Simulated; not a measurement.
**Lattice vibrations of TaCu$_{4}$ at Γ**

All numbers below come from DFT PBE, scalar-relativistic, plane waves, PAW. Settings: 420 eV plane-wave cutoff, Γ-centred 16×16×16 mesh, Gaussian smearing of 0.10 eV. No spin polarisation. Phonons by linear response, acoustic sum rule imposed.

Equilibrium structure at this level:
```xyz
5
Lattice="-1.4006 1.4006 8.4613 1.4006 -1.4006 8.4613 1.4006 1.4006 -8.4613" Properties=species:S:1:pos:R:3 pbc="T T T"
Ta    0.0000    0.0000    0.0000
Cu    0.0000    0.0000    6.5568
Cu    0.0000    0.0000   13.4649
Cu    0.0000    0.0000   10.3658
Cu    0.0000    0.0000    3.4577
```

It was reached by relaxing an invented guess, and it needn't be the stable form of this composition. In a metal, frequencies depend on the k mesh and the smearing, soft modes most. Spin–orbit coupling is left out, which matters for heavy elements.

Task: Is this structure stable against zone-centre distortions?

Result: Yes, at Γ: no optical mode is imaginary. Strains and other wave vectors aren't tested by this run.

Task: List the optical modes at Γ (i marks imaginary ones).

Result:
```
frequency (THz)  degeneracy
           3.10           2
           3.59           1
           3.83           2
           4.79           1
           5.31           2
           6.10           2
           6.23           1
           6.87           1
```

Time and hardware: the PBE phonon run behind this took 31 min of wall time on 3 threads of Intel Xeon 6975P-C (Granite Rapids), with a peak memory of 5.6 GiB. Command: `dft run input.yaml --threads 3 --pin off --max-ram 7680MiB --backend cpu --events-out ev --progress --plain --runs-dir out`. The host was shared, so the time is rough. The program was a development build.
